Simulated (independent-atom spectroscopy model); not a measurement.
Calculated: angle-resolved photoelectron peak ratio of a uniform film on a substrate, with effective attenuation lengths from TPP-2M inelastic mean free paths (nominal band gaps) corrected for elastic scattering by the single-scattering albedo, Dirac-Hartree-Slater cross sections, magic-angle geometry in the dipole approximation. Angles are from the surface normal. Film TaN (13.29 g/cm³) on Si (2.33 g/cm³), photon energy 9251.7 eV, peaks Ta 3p3/2 (film) and Si 1s (substrate).

Attenuation lengths: 6.36 nm for the film peak in the film, 6.64 nm for the substrate peak in the film and 12.1 nm in the substrate.

**Question.** The model is R = R∞·[1 − exp(−d/(L_f cos θ))]/exp(−d/(L_s cos θ)), with L_f and L_s the lengths of the film and substrate peaks in the film, and R∞ = 2.000 the ratio of the two bulk signals. How thick is the film?

| emission angle (°) | film/substrate ratio |
| --- | --- |
| 0 | 0.375 |
| 10 | 0.381 |
| 20 | 0.401 |
| 30 | 0.438 |
| 40 | 0.502 |
| 45 | 0.549 |
| 50 | 0.611 |
| 55 | 0.695 |

**Answer.** d = 1.1 nm. At normal emission 1 − exp(−d/L_f) = 0.159 and exp(−d/L_s) = 0.847, which gives R ≈ 0.375.
